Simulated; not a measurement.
KCr₃O₈:
```
CELL_PARAMETERS angstrom
      4.30766     2.70676     0.00000
     -4.30766     2.70676     0.00000
     -0.55190     0.00000     7.60608
ATOMIC_POSITIONS crystal
  K  0.00000 0.00000 0.00000
  Cr 0.00000 0.00000 0.50000
  Cr 0.36802 0.63198 0.70459
  Cr 0.63198 0.36802 0.29541
  O  0.21680 0.78320 0.55989
  O  0.78320 0.21680 0.44011
  O  0.68487 0.31513 0.09859
  O  0.31513 0.68487 0.90141
  O  0.77912 0.72916 0.32266
  O  0.22088 0.27084 0.67734
  O  0.72916 0.77912 0.67734
  O  0.27084 0.22088 0.32266
```
The run is spin-polarised; directions of the spins, atom by atom: 0 ↓ 0 0 0 0 0 0 0 0 0 0.

Relaxed with PBEsol.

Question: Give the optical modes at the zone centre with their infrared activity from DFPT, PBEsol (plane waves, PAW).

Answer: Transverse frequencies, without the LO–TO term; a row sums one degenerate level. "IR-inactive" means an intensity that rounds to 0.00: one of these modes is allowed by symmetry but very weak, the others are forbidden.

```csv
ω (cm⁻¹),degeneracy,IR ((D/Å)²/amu),activity
72,1,0.64,IR
73,1,0.79,IR
86,1,0.00,IR-inactive
113,1,0.00,IR-inactive
122,1,0.00,IR-inactive
132,1,2.20,IR
159,1,0.00,IR-inactive
162,1,0.00,IR-inactive
164,1,0.54,IR
207,1,0.00,IR-inactive
223,1,0.38,IR
271,1,6.24,IR
277,1,0.00,IR-inactive
281,1,13.24,IR
329,1,0.91,IR
361,1,0.59,IR
363,1,0.00,IR-inactive
377,1,0.00,IR-inactive
378,1,2.23,IR
383,1,1.17,IR
390,1,0.00,IR-inactive
423,1,0.00,IR-inactive
442,1,5.32,IR
444,1,0.00,IR-inactive
468,1,4.04,IR
786,1,97.60,IR
802,1,56.43,IR
814,1,0.00,IR-inactive
837,1,0.00,IR-inactive
861,1,17.52,IR
890,1,0.00,IR-inactive
961,1,31.84,IR
1009,1,0.00,IR-inactive
```

Question: How high does the top mode go among those that the LO–TO term moves?

Answer: 963 cm⁻¹ for q along x, 893 cm⁻¹ for q along y, 1011 cm⁻¹ for q along z.

Space group C2/m. The workflow started from a Materials Project entry (that database holds measured and hypothetical structures alike); the Crystallography Open Database files this formula in space group No. 12, but the cells were not matched. Whether it is the stable phase at ambient conditions was not checked. The cell was relaxed with PBEsol under the symmetry of its start; whether a distortion lowers the energy is not shown. The final state is ferromagnetic: the cell holds only one Cr with a large moment, so antiferromagnetic order between such atoms would need a larger cell and was not tried. It is not a proven ground state. No Hubbard U is applied.

Potentials: the earlier of the program's two PAW sets. The files were generated under PBE; for other functionals the program regenerates the frozen cores, and for LDA and PBEsol the local potential too.
